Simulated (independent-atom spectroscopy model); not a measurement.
Simulated without chemical shifts from Dirac-Slater cross sections, dipole angular factors and TPP-2M paths; analyser transmission is flat. The TPP-2M gap parameter is set to 0, which shortens the paths if the solid is an insulator. At this photon energy non-dipole terms are ignored and TPP-2M is extrapolated. Listed are full shells bound by more than 14 eV, with kinetic energy above 150 eV and area above 1 % of the strongest (a doublet is listed only if both partners pass the cuts on binding and kinetic energy, and then whole if its stronger partner passes 1 %); Auger lines and the 2s levels of N, O and F are left out, and shallow levels are bands in real solids. Conditions: photon energy 9251.7 eV, 90° between source and analyser; density 8.866 g/cm³.

Question: Which composition gives this spectrum?

```
binding energy (eV)  relative intensity
               83.6                 6.9
              101.0                 2.9
              137.1                 4.6
              484.9                 4.7
              493.2                 3.4
              714.6                23.1
              756.5                13.2
              778.1                 6.4
              793.2                 3.5
              884.7                20.9
              925.1                18.7
             3929.0               100.0
             4156.0                55.9
             4465.0                65.5
             7709.0                66.2
```

In this model the signal per atom, relative to the largest, is 1.00 for the peak at 3929.0, 0.662 for the peak at 7709.0.

A. CoSn₃
B. Co₃Sn₂
C. CoSn₂
D. CoSn

Answer: D. Assignments: 83.6 Sn 4p, 101.0 Co 3s, 137.1 Sn 4s, 484.9 Sn 3d5/2, 493.2 Sn 3d3/2, 714.6 Sn 3p3/2, 756.5 Sn 3p1/2, 778.1 Co 2p3/2, 793.2 Co 2p1/2, 884.7 Sn 3s, 925.1 Co 2s, 3929.0 Sn 2p3/2, 4156.0 Sn 2p1/2, 4465.0 Sn 2s, 7709.0 Co 1s. Intensity over signal per atom gives Sn 100.0/1.00 ≈ 100, Co 66.2/0.662 ≈ 100, in the ratio 1 : 1.
